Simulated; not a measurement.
# Is this SiGe2 stable against decomposition?

These are results of an electronic-structure code, DFT PBE, scalar-relativistic, plane waves, PAW, not measurements. All cells share a 420 eV cutoff and Γ-centred k meshes spaced about 0.3 Å⁻¹ or finer (0.25 for metals, 2π included). No spin polarisation.

The zero of energy is the elements' standard structures at the same level; no fitted shifts are applied.

All energies are static (0 K, no zero-point motion).

The competitors are the elements and 3 reference phases of this chemical system (from databases or known types: Si7Ge, SiGe, SiGe2), relaxed at the same level; other known phases may be missing.

The candidate was reached from: a cell proposed by chemical analogy.

```
CELL_PARAMETERS angstrom
-1.99716 5.99590 2.82743
1.99716 -5.99590 2.82743
1.99716 5.99590 -2.82743
ATOMIC_POSITIONS crystal
Si 0.88297 0.13297 0.75000
Si 0.11703 0.86703 0.25000
Ge 0.53409 0.12076 0.41332
Ge 0.46591 0.87924 0.58668
Ge 0.20744 0.12076 0.08668
Ge 0.79256 0.87924 0.91332
```

Q: Is it stable, and against what?

A: Not stable. Its formation energy is 0.012 eV/atom. The lowest competing mixture at this composition is this:

```tsv
phase	space group	source	share of atoms	ΔE_f (eV/atom)
Si	-	element	0.3333	-0.0007
Ge	-	element	0.6667	-0.0032
```

The lowest database cells of Si (-0.0007) and Ge (-0.0032) lie slightly below the reference, hence the non-zero entries.

The mixture lies at -0.002 eV/atom, and the candidate lies 14 meV/atom above it (15 meV/atom from unrounded values). The candidate matches no cell in the subsets of the Crystallography Open Database and the Materials Project at hand. Such a margin is small enough for a metastable phase. Phonons aren't part of this comparison.
